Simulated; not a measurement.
HfSiO₄:
```cif
data_Hf4O16Si4
_chemical_formula_sum 'O16 Si4 Hf4'
_space_group_name_H-M_alt 'I41/amd :1'
_space_group_IT_number 141
_space_group_name_Hall 'I 4bw 2bw -1bw'
_cell_length_a 6.58206
_cell_length_b 6.58206
_cell_length_c 5.97123
_cell_angle_alpha 90.000
_cell_angle_beta 90.000
_cell_angle_gamma 90.000
loop_
_atom_site_label
_atom_site_type_symbol
_atom_site_symmetry_multiplicity
_atom_site_Wyckoff_symbol
_atom_site_fract_x
_atom_site_fract_y
_atom_site_fract_z
_atom_site_occupancy
O1 O 16 h 0.31537 0.00000 0.06988 1
Si1 Si 4 b 0.00000 0.00000 0.50000 1
Hf1 Hf 4 a 0.00000 0.00000 0.00000 1
```
(The calculation used a cell of 12 atoms; values per cell refer to that cell.)

Relaxed at zero pressure with DFT-r²SCAN with PAW potentials.

Question: The volume is lowered by 3 % and shape and atoms relax at that volume. What pressure results, and how do the axes share the change?

Answer: 7.7 GPa; a -1.2 %, b -1.2 %, c -0.7 %; the energy rises by 8 meV/atom.

Question: The gap sampled on the k-mesh is 6.01 eV before. And after?

Answer: 6.19 eV.

Question: Give the new structure.

Answer: 
Space group I4₁/amd, origin choice 1 (No. 141); a = b = 6.506 Å, c = 5.928 Å, α = β = γ = 90.00°

```tsv
atom	site	symmetry	x	y	z
O	16h	.m.	0.3144	0.0000	0.0701
Si	4b	-4m2	0.0000	0.0000	0.5000
Hf	4a	-4m2	0.0000	0.0000	0.0000
```

The phase is kept; no other phase was compared at this pressure.

Space group I4_1/amd. Symmetry was held in the r²SCAN relaxation. No spin polarisation was allowed. Scalar-relativistic: spin–orbit coupling is off unless named, which matters more the heavier the elements.

Potentials: the later of the program's two PAW sets.
